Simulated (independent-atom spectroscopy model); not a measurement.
Simulated: refractive index n = 1 − δ + i β from Henke atomic scattering factors, independent atoms; the tables cover 30 eV to 30 keV.

The intended calculation: AcNd₃, density 7.142 g/cm³, photon energy 524.9 eV.

Problem. This was typed. What does the program do?

```yaml
formula: AcNd3
density: 0.7142   # g/cm3
photon_energy: 524.9   # eV
```

Solution. It runs and returns δ = 1.711e-04, β = 1.011e-04. The density was typed ten times too small, and δ and β scale with it. The sound input gives δ = 1.711e-03 and β = 1.011e-03.
